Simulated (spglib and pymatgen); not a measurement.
Space group P3m1 (No. 156); a = b = 4.3342 Å, c = 5.2626 Å, α = β = 90.00°, γ = 120.00°

```csv
atom,site,symmetry,x,y,z
Ba,1a,3m.,0.0000,0.0000,0.0004
Al,1c,3m.,0.6667,0.3333,0.4653
Si,1b,3m.,0.3333,0.6667,0.5423
H,1c,3m.,0.6667,0.3333,0.1349
```

In a 2×2×2 supercell of the conventional cell, repeated periodically, the Si atom at (0.3333, 0.6667, 0.5423) of the first cell is removed; no atom relaxes.

### Question
Give the symmetry of the changed crystal and its independent sites.

### Answer
Trigonal, point group 3m (order 6, from 6), Pearson symbol hP31. Geometry alone; nothing is said of energy. Sites in one of the equivalent settings:

Space group P3m1 (No. 156); a = 8.668 Å, b = 8.668 Å, c = 10.525 Å, α = 90.00°, β = 90.00°, γ = 120.00°

| atom | site | symmetry | x | y | z |
|---|---|---|---|---|---|
| Ba | 3d | .m. | 0.3333 | 0.1667 | 0.0002 |
| Ba | 3d | .m. | 0.3333 | 0.1667 | 0.5002 |
| Ba | 1b | 3m. | 0.3333 | 0.6667 | 0.0002 |
| Ba | 1b | 3m. | 0.3333 | 0.6667 | 0.5002 |
| Al | 3d | .m. | 0.1667 | 0.3333 | 0.2326 |
| Al | 3d | .m. | 0.1667 | 0.3333 | 0.7326 |
| Al | 1c | 3m. | 0.6667 | 0.3333 | 0.2326 |
| Al | 1c | 3m. | 0.6667 | 0.3333 | 0.7326 |
| Si | 1a | 3m. | 0.0000 | 0.0000 | 0.7712 |
| Si | 3d | .m. | 0.5000 | 0.5000 | 0.2712 |
| Si | 3d | .m. | 0.5000 | 0.5000 | 0.7712 |
| H | 3d | .m. | 0.1667 | 0.3333 | 0.0675 |
| H | 3d | .m. | 0.1667 | 0.3333 | 0.5675 |
| H | 1c | 3m. | 0.6667 | 0.3333 | 0.0675 |
| H | 1c | 3m. | 0.6667 | 0.3333 | 0.5675 |

Coordinates from mp-571093 of the Materials Project (computed, not measured). By spglib and pymatgen, symprec 0.01 Å.
